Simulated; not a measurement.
**What a trial cell of ScGa5Co relaxes into**

Method: DFT PBE, scalar-relativistic, plane waves, PAW. Cutoff 420 eV, Gaussian smearing, Γ-centred meshes. Cell and atoms relax first on a coarse mesh and then on a finer one. In between, the cell is made exact in the group found at 0.06 Å. In metals the finer mesh still leaves noise of several meV/atom or more. The steps can't lower the symmetry of their start. Collinear spin, starting moments Co 3.0 μB; they died out on the coarse mesh, so the last step has no spin.

A trial structure of ScGa5Co was built thus: random cell by space group and Wyckoff sites (Pmm2, No. 25). Lengths were set from tabulated atomic sizes, so they are only a guess.

```cif
data_structure
_symmetry_space_group_name_H-M 'Pmm2'
_symmetry_Int_Tables_number 25
_cell_length_a 6.3022
_cell_length_b 6.5993
_cell_length_c 3.5735
_cell_angle_alpha 90.000
_cell_angle_beta 90.000
_cell_angle_gamma 90.000
_cell_volume 148.62
loop_
_atom_site_label
_atom_site_type_symbol
_atom_site_symmetry_multiplicity
_atom_site_Wyckoff_symbol
_atom_site_fract_x
_atom_site_fract_y
_atom_site_fract_z
_atom_site_occupancy
Sc1 Sc 1 a 0.00000 0.00000 0.81075 1
Ga1 Ga 2 e 0.72233 0.00000 0.70541 1
Ga2 Ga 2 h 0.50000 0.62454 0.54054 1
Ga3 Ga 1 b 0.00000 0.50000 0.61912 1
Co1 Co 1 c 0.50000 0.00000 0.42937 1
```

Formation energies are uncorrected and refer to the elements' standard structures at the same level.

Problem. Where does the relaxation end?

Solution. The symmetry stays Pmm2 (No. 25). The volume per atom grows by 9.8 %, from 21.2 to 23.3 Å³. The shortest distance goes from 1.64 Å (Ga–Ga) to 2.22 Å (Ga–Co). The energy falls by about 3.9 eV/atom (the start's value is from the coarse mesh). The end is written in a standard setting, so origin, axes and order of atoms can differ from the start's. Conventional cell: a = 5.404 Å, b = 6.843 Å, c = 4.412 Å. Around Sc lie 4 Ga at 2.65–2.66 Å and 2 Co at 2.70 Å; Ga on a site of symmetry m is surrounded by 1 Ga at 2.45 Å, 2 Co at 2.51–2.54 Å, 2 Sc at 2.65–2.66 Å and 1 Ga at 2.95 Å; Ga on a second site of symmetry m has 1 Co at 2.22 Å, 1 Ga at 2.41 Å and 2 Ga at 3.03 Å; Ga on a site of symmetry mm2 is surrounded by 4 Ga at 3.03 Å; Co is surrounded by 2 Ga at 2.22 Å, 4 Ga at 2.51–2.54 Å and 2 Sc at 2.70 Å.

```xyz
7
Lattice="5.4042 0.0000 0.0000 0.0000 6.8426 0.0000 0.0000 0.0000 4.4122" Properties=species:S:1:pos:R:3 pbc="T T T"
Sc    0.0000    0.0000    1.3656
Ga    3.9284    0.0000    3.5625
Ga    1.4758    0.0000    3.5625
Ga    2.7021    4.6254    1.4357
Ga    2.7021    2.2171    1.4357
Ga    0.0000    3.4213    2.0854
Co    2.7021    0.0000    1.3385
```

Problem. Give its energy and gap.

Solution. The energy over the elements is +0.04 eV/atom and the gap on the 8×6×8 mesh of the 7-atom cell is 0 eV (a metal).

A positive value: parting into the elements would lower its energy.

The last run used Gaussian smearing of 0.10 eV. Trial moments died out on the coarse mesh, so the last step has no spin; another magnetic start might hold. Symmetry constrained the relaxation, so the result can be a saddle point. In all, the 3 runs took 21 min on 4 threads of Arm Neoverse V1, on a shared host.
